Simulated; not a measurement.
A starting guess for Mg:

```
CELL_PARAMETERS angstrom
      5.70417     0.00000     0.00000
      0.00000     5.70417     0.00000
      0.00000     0.00000     5.70417
ATOMIC_POSITIONS crystal
  Mg 0.00000 0.00000 0.00000
  Mg 0.50000 0.50000 0.50000
  Mg 0.25000 0.00000 0.50000
  Mg 0.75000 0.00000 0.50000
  Mg 0.50000 0.25000 0.00000
  Mg 0.50000 0.75000 0.00000
  Mg 0.00000 0.50000 0.25000
  Mg 0.00000 0.50000 0.75000
```

### Question
What pressure does PBEsol (plane waves, PAW) find here?

### Answer
-0.3 GPa.

### Question
Cell and atoms are relaxed under the start's symmetry. What changes?

### Answer
The volume shrinks by 0.8 % and the energy changes by 0 meV/atom; space group Pm-3n. Structure at the end of this first relaxation, on a coarse k-mesh:
```
CELL_PARAMETERS angstrom
      5.68943     0.00000     0.00000
      0.00000     5.68943     0.00000
      0.00000     0.00000     5.68943
ATOMIC_POSITIONS crystal
  Mg 0.00000 0.00000 0.00000
  Mg 0.50000 0.50000 0.50000
  Mg 0.25000 0.00000 0.50000
  Mg 0.75000 0.00000 0.50000
  Mg 0.50000 0.25000 0.00000
  Mg 0.50000 0.75000 0.00000
  Mg 0.00000 0.50000 0.25000
  Mg 0.00000 0.50000 0.75000
```

The start of the workflow was typed in or built on a structure type; neither database checked (COD, Materials Project) lists it. It is not the phase usual at ambient conditions (space group No. 194). The PBEsol relaxation kept the symmetry of its start; whether a distortion lowers the energy is not shown.

Potentials: the later of the program's two PAW sets.
